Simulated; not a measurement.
CdS:
```xyz
2
Lattice="0.0000 2.7474 2.7474 2.7474 0.0000 2.7474 2.7474 2.7474 0.0000" Properties=species:S:1:pos:R:3 pbc="T T T"
Cd     0.0000     0.0000     0.0000
S      2.7474     2.7474     2.7474
```

Plane-wave PAW PBE gives a gap of 0.26 eV without spin–orbit coupling, maximum on the K–Γ line, 46 % of the way from K, minimum at X.

Problem. What happens when spin–orbit coupling is switched on?

Solution. The gap closes at this level.

Problem. Give the Z2 indices of the occupied bands with spin–orbit coupling.

Solution. 0;(000).

Space group Fm-3m (rock salt). This is a known high-pressure phase of the composition, computed here at zero pressure and temperature. The cell was relaxed with PBE under the symmetry of its start. At this level the phase is dynamically unstable (imaginary phonons).

Potentials: the later of the program's two PAW sets.
